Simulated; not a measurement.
TiSi₂ (Cmcm), relaxed with PBEsol (plane waves, PAW): a = 3.5151 Å, b = 13.3445 Å, c = 3.5570 Å, α = β = γ = 90.00°.

- ΔH_f (eV/atom): -0.67
- B₀ by P(V) fit (GPa): 137

### Question
The same phase is relaxed and computed with r²SCAN in the same code. What are the cell and these values now?

### Answer
a = 3.5273 Å, b = 13.5220 Å, c = 3.5656 Å, α = 90.00°, β = 90.00°, γ = 90.00°.

- ΔH_f (eV/atom): -0.54
- B₀ by P(V) fit (GPa): 130

All cells were relaxed under the symmetry of their starts (and spin orders); stability against distortions was not tested throughout. Rows with no word on spin ran without spin polarisation.

Potentials: the earlier of the program's two PAW sets. The files were generated under PBE; for other functionals the program regenerates the frozen cores, and for LDA and PBEsol the local potential too.

The program is a plane-wave DFT code.

Formation energies count from the lowest solids of the elements computed at the same level, not from gases.
